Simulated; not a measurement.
TiPbO$_{3}$ (cubic perovskite)

```
TiPbO3
1.0
    3.93504     0.00000     0.00000
    0.00000     3.93504     0.00000
    0.00000     0.00000     3.93504
Pb Ti O
1 1 3
Direct
  0.00000   0.00000   0.00000
  0.50000   0.50000   0.50000
  0.00000   0.50000   0.50000
  0.50000   0.50000   0.00000
  0.50000   0.00000   0.50000
```

In each cell atom 5 (O, nearest neighbour Ti at 1.968 Å; its periodic images, 3.9 Å or more away, move with it) moves by s·(0.707, 0.707, 0.000) (along Cartesian [110]), the rest being held.

Computed with r2SCAN (plane waves to 500 eV, PAW, scalar-relativistic). k mesh 7×7×7 (Γ-centred), Fermi-Dirac smearing 0.05 eV. The energy includes the smearing's −TS. Spin-orbit coupling is left out, though Pb is heavy. This is a high-temperature form of TiPbO3. TiPbO3 is run without spin polarisation. TiPbO3 was relaxed with its symmetry unable to fall. The zero of ΔE is the undisplaced structure.

```tsv
s (Å)	ΔE (meV/cell)
-0.200	132.3
-0.160	82.7
-0.120	withheld
-0.080	20.0
-0.040	5.0
0.000	0.0
0.040	5.0
0.080	20.0
0.120	withheld
0.160	82.7
0.200	132.3
```

Fit an even polynomial form (powers 2, 4) to the given rows and predict ΔE at s = -0.120.

Least squares on the 9 given rows: ΔE = (3093)·s² + (5359)·s⁴, in meV/cell with s in Å; root-mean-square residual 0.02 meV/cell. At -0.120 the fit gives 45.7 meV/cell; the calculation gives 45.6 meV/cell, so the interpolation is off by 0.1 (+0.2 %). The quadratic term alone would give 44.5 meV/cell.

(A displaced cell: forces are minus the slopes of the energy, force constants its curvatures, and phonons follow from these.)
